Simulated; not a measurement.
Values for one crystal, relaxed and computed with plane-wave PAW PBEsol; other levels are named.

```yaml
volume_per_atom: 10.81 Å³
electronic_character: metallic (no gap)
Young's modulus: 277 GPa
Poisson's ratio: 0.30
debye_temperature_from_the_elastic_constants: 531 K
hill_bulk_and_shear_moduli: 226 and 107 GPa
mechanical_stability: stable (all eigenvalues of C positive)
```

Q: Which compound is it?
A) W, bcc (W type)
B) Fe, bcc (W type)
C) Rb, bcc (W type)
D) Mo, bcc (W type)

A: B, Fe, bcc (W type)

Space group Im-3m (bcc (W type)). The cell was relaxed with PBEsol under the symmetry of its start. Magnetic state: ferromagnetic, chosen from 3 collinear starts compared on coarse meshes (ties went to the first, and starts can fall back to one state), not a proven ground state. Textbook magnetic order: ferromagnetic. As this level gives no gap, shear constants depend on the k-mesh and smearing (Fermi–Dirac, 0.1 eV here). On the denser mesh and wider smearing of the elastic run this cell carries a stress of 0.4 GPa.

Potentials: the earlier of the program's two PAW sets. The files were generated under PBE; for other functionals the program regenerates the frozen cores, and for LDA and PBEsol the local potential too.
